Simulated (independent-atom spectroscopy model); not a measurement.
## X-ray reflectivity of W / Si

Calculated: specular X-ray reflectivity by Parratt recursion with Névot-Croce roughness and Henke factors; no beam divergence or background; θ is the grazing angle of incidence, not 2θ. Photon energy 10000 eV; layers from the top.

```tsv
layer	density (g/cm³)	thickness (nm)	roughness of its top (nm)
W	16.78	42.9	0.14
Si	2.33	substrate	0.92
```

| θ (°) | log₁₀ R |
| --- | --- |
| 0.07 | -0.01 |
| 0.09 | -0.01 |
| 0.11 | -0.02 |
| 0.13 | -0.02 |
| 0.15 | -0.02 |
| 0.17 | -0.03 |
| 0.19 | -0.03 |
| 0.21 | -0.03 |
| 0.23 | -0.04 |
| 0.25 | -0.04 |
| 0.27 | -0.05 |
| 0.29 | -0.06 |
| 0.31 | -0.07 |
| 0.33 | -0.08 |
| 0.35 | -0.10 |
| 0.37 | -0.13 |
| 0.39 | -0.21 |
| 0.41 | -0.44 |
| 0.43 | -0.75 |
| 0.45 | -0.78 |
| 0.47 | -1.17 |
| 0.49 | -1.02 |
| 0.51 | -1.34 |
| 0.53 | -1.40 |
| 0.55 | -1.30 |
| 0.57 | -1.75 |
| 0.59 | -1.62 |
| 0.61 | -1.54 |
| 0.63 | -1.96 |
| 0.65 | -1.92 |
| 0.67 | -1.73 |
| 0.69 | -2.03 |
| 0.71 | -2.25 |
| 0.73 | -1.96 |
| 0.75 | -2.05 |
| 0.77 | -2.45 |
| 0.79 | -2.28 |
| 0.81 | -2.15 |
| 0.83 | -2.40 |
| 0.85 | -2.62 |
| 0.87 | -2.37 |
| 0.89 | -2.38 |
| 0.91 | -2.68 |
| 0.93 | -2.71 |
| 0.95 | -2.52 |
| 0.97 | -2.61 |
| 0.99 | -2.87 |
| 1.01 | -2.80 |
| 1.03 | -2.68 |
| 1.05 | -2.81 |

The reflectivity stays below one half from 0.41° on. Away from its ends the grid shows 9 minima deeper than 0.02 in log₁₀ R, and log₁₀ R is -2.8 at 1.05°.
